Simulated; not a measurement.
Data sheet: VO₂ (DFT)

VO2:
```yaml
crystal:
  lattice:
    - [4.54111, 0.00000, 0.00000]
    - [0.00000, 4.54111, 0.00000]
    - [0.00000, 0.00000, 2.83159]
  atoms:
    - { symbol: V, position: [0.00000, 0.00000, 0.00000] }
    - { symbol: V, position: [0.50000, 0.50000, 0.50000] }
    - { symbol: O, position: [0.30027, 0.30027, 0.00000] }
    - { symbol: O, position: [0.69973, 0.69973, 0.00000] }
    - { symbol: O, position: [0.19973, 0.80027, 0.50000] }
    - { symbol: O, position: [0.80027, 0.19973, 0.50000] }
```
The run is spin-polarised; directions of the spins, atom by atom: ↓ ↓ 0 0 0 0.

Space group P4_2/mnm (No. 136), rutile; conventional cell a = 4.541 Å, b = 4.541 Å, c = 2.832 Å, α = 90.00°, β = 90.00°, γ = 90.00°.

Method: plane-wave PAW r²SCAN. Structure relaxed to zero pressure with the same functional. Other levels are named where they apply.

**Cell and energy**

* **Volume per atom**: 9.73 Å³
* **Density**: 4.72 g/cm³
* **Formation energy from the elements (no fitted shifts)**: -2.59 eV/atom

**Electronic structure**

* **Electronic character**: metallic (no gap)
* **Density of states at the Fermi level**: 0.43 states/eV per atom (mean over ±0.08 eV)

**Magnetism**

- Magnetic order = ferromagnetic
- Net moment = 0.33 μB per atom

**Mechanics**

* **Bulk modulus (Birch–Murnaghan fit)**: 237 GPa
* **Pressure derivative B′**: 6.0

**Charges**

Bader charges: V +2.20, O -1.10 e

This is a known high-temperature phase of the composition, computed here at zero pressure and temperature. The cell was relaxed with r²SCAN under the symmetry of its start; its stability against distortions is not shown here. Spin order of the final state: ferromagnetic, chosen from 5 collinear starts compared on coarse meshes (ties went to the first, and starts can fall back to one state), not a proven ground state. Other orbital occupations within this spin state were not tried. No Hubbard U is applied. Real rutile VO₂ is a metal too, but a paramagnetic one without long-range magnetic order, so the ferromagnetism here is a result of this level of theory and not a measured property. The references are the lowest solids computed at this level, not always the standard phases (solids in place of the gases).

Potentials: the earlier of the program's two PAW sets. The files were generated under PBE; for other functionals the program regenerates the frozen cores, and for LDA and PBEsol the local potential too.
